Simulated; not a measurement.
Ba₃PbO:
```cif
data_Ba3OPb
_chemical_formula_sum 'Pb1 Ba3 O1'
_space_group_name_H-M_alt 'P 1'
_space_group_IT_number 1
_cell_length_a 5.48929
_cell_length_b 5.48929
_cell_length_c 5.48929
_cell_angle_alpha 90.000
_cell_angle_beta 90.000
_cell_angle_gamma 90.000
loop_
_space_group_symop_operation_xyz
  'x, y, z'
loop_
_atom_site_label
_atom_site_type_symbol
_atom_site_fract_x
_atom_site_fract_y
_atom_site_fract_z
_atom_site_occupancy
Pb1 Pb 0.00000 0.00000 0.00000 1
Ba1 Ba 0.00000 0.50000 0.50000 1
Ba2 Ba 0.50000 0.00000 0.50000 1
Ba3 Ba 0.50000 0.50000 0.00000 1
O1 O 0.50000 0.50000 0.50000 1
```

Plane-wave PAW r²SCAN gives no gap without spin–orbit coupling.

Q: What happens when spin–orbit coupling is switched on?

A: The filled and empty bands move apart at the sampled k-points, by about 0.03 eV at the closest. This is only an upper bound on the gap: the 6×6×6 mesh alone gives 0.22 eV, so the value hangs on the sampling, and between the sampled points the gap can be smaller or closed.

Space group Pm-3m (anti-perovskite). The workflow started from an entry of the Crystallography Open Database (COD). Whether it is the stable phase at ambient conditions was not checked. The r²SCAN relaxation kept the symmetry of its start; its stability against distortions is not shown here. A small band overlap can be real or an error of a semilocal functional.

Potentials: the later of the program's two PAW sets.
